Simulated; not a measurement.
Bi$_{2}$Pd:
```yaml
crystal:
  lattice:
    - [6.95061, 0.00000, 0.00000]
    - [0.00000, 6.95061, 0.00000]
    - [0.00000, 0.00000, 26.00000]
  atoms:
    - { symbol: Pd, position: [0.00000, 0.00000, 0.50000] }
    - { symbol: Pd, position: [0.50000, 0.50000, 0.50000] }
    - { symbol: Bi, position: [0.14535, 0.64535, 0.50000] }
    - { symbol: Bi, position: [0.85465, 0.35465, 0.50000] }
    - { symbol: Bi, position: [0.64535, 0.85465, 0.50000] }
    - { symbol: Bi, position: [0.35465, 0.14535, 0.50000] }
```
Free-standing layer in the xy plane with vacuum along z and no interaction between images.

Relaxed with r²SCAN+D4. Special points in fractions of this cell's reciprocal vectors: M (0.500, 0.500, 0.000); Γ (0.000, 0.000, 0.000); X (0.000, 0.500, 0.000).

Question: List the band energies nearest the Fermi level at these points for DFT-r²SCAN+D4 with PAW potentials.

Answer: In eV from the Fermi level; about four levels below and three above (degenerate sets whole), none deeper than 8.9 eV; points with the same levels are listed once.

| k | below | above |
|---|---|---|
| M | -0.12 -0.12 -0.08 -0.08 | 0.22 0.22 4.56 4.56 |
| Γ | -1.99 -1.99 -1.54 -1.36 -0.14 | 0.09 1.59 1.59 |
| X | -0.75 -0.75 -0.71 -0.71 | 1.25 1.25 2.56 2.56 |

Space group P4/mbm (planar pentagonal (Cairo)-type). The layer was typed in or built on a layer type; whether it exists free-standing was not checked. It is flat by the symmetry kept. The cell was relaxed with r²SCAN+D4 under the symmetry of its start; whether a distortion lowers the energy is not shown. The run is not spin-polarised. The pairwise dispersion correction was not fitted to metals. The Fermi level of a semimetal is unsure by some 0.05 eV on such meshes. Scalar-relativistic: spin–orbit coupling is off unless named, which matters more the heavier the elements.

Potentials: the later of the program's two PAW sets.
